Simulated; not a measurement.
A starting guess for AlGaN2:

```
CELL_PARAMETERS angstrom
      3.15050     0.00000     0.00000
     -1.57525     2.72841     0.00000
      0.00000     0.00000    10.16748
ATOMIC_POSITIONS crystal
  Ga 0.33333 0.66667 0.00000
  N  0.33333 0.66667 0.19495
  Ga 0.66667 0.33333 0.25652
  N  0.66667 0.33333 0.45147
  Al 0.33333 0.66667 0.51304
  N  0.33333 0.66667 0.69808
  Al 0.66667 0.33333 0.75652
  N  0.66667 0.33333 0.94156
```

Q: What pressure and largest force component does r²SCAN in a plane-wave PAW code find here?

A: -0.4 GPa and 1.06 eV/Å.

Q: Cell and atoms are relaxed under the start's symmetry. What changes?

A: The volume shrinks by 0.3 % and the energy changes by -8 meV/atom; space group P3m1. Structure at the end of this first relaxation, on a coarse k-mesh:
```
CELL_PARAMETERS angstrom
      3.14425     0.00000     0.00000
     -1.57212     2.72300     0.00000
      0.00000     0.00000    10.17628
ATOMIC_POSITIONS crystal
  Ga 0.33333 0.66667 0.00403
  N  0.33333 0.66667 0.19632
  Ga 0.66667 0.33333 0.26020
  N  0.66667 0.33333 0.45318
  Al 0.33333 0.66667 0.50971
  N  0.33333 0.66667 0.69596
  Al 0.66667 0.33333 0.75332
  N  0.66667 0.33333 0.93942
```

The start of the workflow was typed in or built on a structure type; the Crystallography Open Database copy checked does not list it. Whether it is the stable phase at ambient conditions was not checked. The cell was relaxed with r²SCAN under the symmetry of its start; its stability against distortions is not shown here.

Potentials: the earlier of the program's two PAW sets. The files were generated under PBE; for other functionals the program regenerates the frozen cores, and for LDA and PBEsol the local potential too.
